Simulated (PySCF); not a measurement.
What different calculations give for C3H6N2Si (SMILES CC1=NC=N[SiH2]1)

```csv
quantity,value,level,conditions
dipole moment,2.58 D,"CAM-B3LYP/def2-TZVP, PySCF",[1]
dipole moment,2.46 D,"PBE/def2-TZVP, PySCF",[1]
highest occupied level,-8.77 eV,"CAM-B3LYP/def2-TZVP, PySCF",[1]
highest occupied level,-5.91 eV,"PBE/def2-TZVP, PySCF",[1]
mean static polarisability,70.1 bohr³,"CAM-B3LYP/def2-TZVP, PySCF",[1]
mean static polarisability,74.5 bohr³,"PBE/def2-TZVP, PySCF",[1]
orbital gap,7.85 eV,"CAM-B3LYP/def2-TZVP, PySCF",[1]
orbital gap,2.82 eV,"PBE/def2-TZVP, PySCF",[1]
```

[1] gas phase, geometry PBE0-D3(BJ)/def2-SVP.

Read each number with its level of theory.
